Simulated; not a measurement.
The relaxed structure here is a generated cell of Zr2Ge: the first start was made by a random draw of sites in a space group, and the end was not matched to a known phase here, so it may be hypothetical.

One stationary structure of Zr2Ge. Computed with r2SCAN (plane waves to 500 eV, PAW, scalar-relativistic).

```cif
data_GeZr2
_chemical_formula_sum 'Ge1 Zr2'
_space_group_name_H-M_alt 'P 1'
_space_group_IT_number 1
_cell_length_a 4.83634
_cell_length_b 4.83634
_cell_length_c 2.94288
_cell_angle_alpha 90.000
_cell_angle_beta 90.000
_cell_angle_gamma 120.000
loop_
_space_group_symop_operation_xyz
  'x, y, z'
loop_
_atom_site_label
_atom_site_type_symbol
_atom_site_fract_x
_atom_site_fract_y
_atom_site_fract_z
_atom_site_occupancy
Ge1 Ge 0.00000 0.00000 0.78401 1
Zr1 Zr 0.66667 0.33333 0.14152 1
Zr2 Zr 0.33333 0.66667 0.14152 1
```

### Question
Find the space group and the Wyckoff positions (tolerance 0.01 Å).

### Answer
Space group P6mm (No. 183); a = 4.8363 Å, b = 4.8363 Å, c = 2.9429 Å, α = 90.00°, β = 90.00°, γ = 120.00°

```tsv
atom	site	symmetry	x	y	z
Ge	1a	6mm	0.0000	0.0000	0.7840
Zr	2b	3m.	0.3333	0.6667	0.1415
```

### Question
Give the shortest distances between elements (the closest pairs, up to four, under 3.6 Å).

### Answer
Zr–Zr 2.79 Å; Ge–Ge 2.94 Å; Ge–Zr 2.98 Å.

| Property | Value |
|---|---|
| Volume per atom | 19.87 Å³ |
| Density | 7.11 g/cm³ |
| Band gap | no gap (metallic) |
| Density of states at the Fermi level | about 0.80 states/eV/atom (0.05 eV Fermi–Dirac broadening, 11×11×16 k-mesh) |

No spin polarisation in the result.

The run could not lose the symmetry of its start, so the end can be a saddle point.
